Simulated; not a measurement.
K$_{3}$AuO (anti-perovskite), relaxed with PBE (plane waves, PAW): a = b = c = 5.315 Å, α = β = γ = 90.00°.

* **gap (eV)**: 0.56
* **ΔH_f (eV/atom)**: -0.74

Question: The same phase is relaxed and computed with r²SCAN in the same code. What are the cell and these values now?

Answer: a = b = c = 5.224 Å, α = β = γ = 90.00°.

- gap (eV): 0.72
- ΔH_f (eV/atom): -0.81

Standing as an ambient phase not checked: K3AuO, anti-perovskite. All cells were relaxed under the symmetry of their starts (and spin orders); stability against distortions was not tested throughout. Spin–orbit coupling is left out wherever it is not named.

Potentials: the later of the program's two PAW sets.

The program is a plane-wave DFT code.

Formation energies count from the lowest solids of the elements computed at the same level, not from gases.
